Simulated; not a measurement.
# OsC: frozen-core PAW against all-electron methods

```
Os C
1.0
     3.26043    0.00000    0.00000
    -1.63022    2.82362    0.00000
     0.00000    0.00000    5.35715
Os C
2 2
Direct
  0.33333 0.66667 0.00265
  0.66667 0.33333 0.50265
  0.33333 0.66667 0.37335
  0.66667 0.33333 0.87335
```

Atom numbers follow the list: Os1, Os2, C3, C4.

The structure comes from a relaxation in the same program, started in the wurtzite type, and has space group P6_3mc. Whether it is a known phase or the ground state wasn't checked.

No spin–orbit coupling, which matters for the heavy atoms here.

All numbers are computed: DFT, PBE, PAW with the program's default frozen-core files, scalar-relativistic; DFT, PBE, all-electron PAW with datasets made for the crystal, scalar-relativistic; DFT, PBE, all-electron LAPW, scalar-relativistic.

For PAW: a Γ-centred 14×14×8 k mesh, Fermi–Dirac smearing of 0.05 eV, cutoff 420 eV, no spin polarisation. The crystal-made all-electron datasets (AE datasets) take a cutoff of 600 eV at this cell. LAPW targets a basis error of 0.5 meV/atom. The runs share mesh, smearing and spin set-up. Plane-wave (PAW) pressures include the program's estimate of the Pulay term.

Stress and pressure are positive in compression.

No spin–orbit coupling: at heavy atoms the gradients can be off by tens of per cent for that reason.

In a metal, gradients converge slowly with the k mesh: the values move by tens of per cent from one mesh to another, at times in sign, so only the comparison on one mesh counts.

Levels count from the Fermi level.

```csv
quantity,PAW,AE datasets,LAPW
pressure (GPa),0.00,-0.03,-0.02
highest filled level at A (eV),-1.157,-1.158,-1.158
lowest empty level at A (eV),3.712,3.714,3.714
highest filled level at Γ (eV),-0.511,-0.511,-0.511
lowest empty level at Γ (eV),0.145,0.147,0.147
highest filled level at L (eV),-0.408,-0.409,-0.409
lowest empty level at L (eV),0.180,0.179,0.179
field gradient Vzz at Os1 (10²¹ V/m²),?,?,–
```

Question: Give the missing entry: row "field gradient Vzz at Os1 (10²¹ V/m²)", column "PAW".

Answer: 5.42.

Question: What belongs in the row "field gradient Vzz at Os1 (10²¹ V/m²)", column "AE datasets"?

Answer: 5.49.

Timing: 3 timed runs behind this (inputs of 4 atoms) took 53 s to 6.1 min of wall time each, on one thread of Arm Neoverse V2. Launch command: `dft run input.yaml --threads 1 --pin off --max-ram 3072MiB --backend cpu --events-out ev --progress --plain --runs-dir out`. The hosts were shared, so the times are rough. The program was a development build.
